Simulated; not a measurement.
ZrSiO4:
```
ZrSiO4
1.0
   -3.33861     3.33861     3.01180
    3.33861    -3.33861     3.01180
    3.33861     3.33861    -3.01180
Zr Si O
2 2 8
Direct
  0.75000   0.25000   0.50000
  0.00000   0.00000   0.00000
  0.25000   0.75000   0.50000
  0.50000   0.50000   0.00000
  0.13590   0.31967   0.81623
  0.06967   0.75344   0.68377
  0.50344   0.31967   0.18377
  0.06967   0.38590   0.31623
  0.61410   0.93033   0.68377
  0.68033   0.86410   0.18377
  0.24656   0.93033   0.31623
  0.68033   0.49656   0.81623
```

Relaxed with PBE. Special points in fractions of this cell's reciprocal vectors: Γ (0.000, 0.000, 0.000); X (0.000, 0.000, 0.500); M (-0.500, 0.500, 0.500); Z (0.453, 0.453, -0.453); Z0 (-0.453, 0.547, 0.453); P (0.250, 0.250, 0.250); N (0.000, 0.500, 0.000).

### Question
List the band energies nearest the valence-band maximum at these points for the unnamed program at the PBE with spin–orbit coupling level (PAW).

### Answer
In eV from the valence-band maximum; about four levels below and three above (degenerate sets whole), none deeper than 8.9 eV; points with the same levels are listed once.

```
k                    below                above
-  -----------------------  -------------------
Γ    -0.53 -0.53 0.00 0.00  4.80 4.80 5.18 5.18
X  -0.59 -0.59 -0.59 -0.59  4.65 4.65 4.65 4.65
M  -0.79 -0.79 -0.79 -0.79  5.30 5.30 5.30 5.30
Z  -0.75 -0.75 -0.74 -0.74  5.21 5.21 5.38 5.38
P  -0.47 -0.47 -0.47 -0.47  4.62 4.62 4.63 4.63
N  -0.24 -0.24 -0.20 -0.20  4.77 4.77 4.99 4.99
```

Space group I4_1/amd. The cell was relaxed with PBE under the symmetry of its start. No spin polarisation was allowed.

Potentials: the later of the program's two PAW sets.
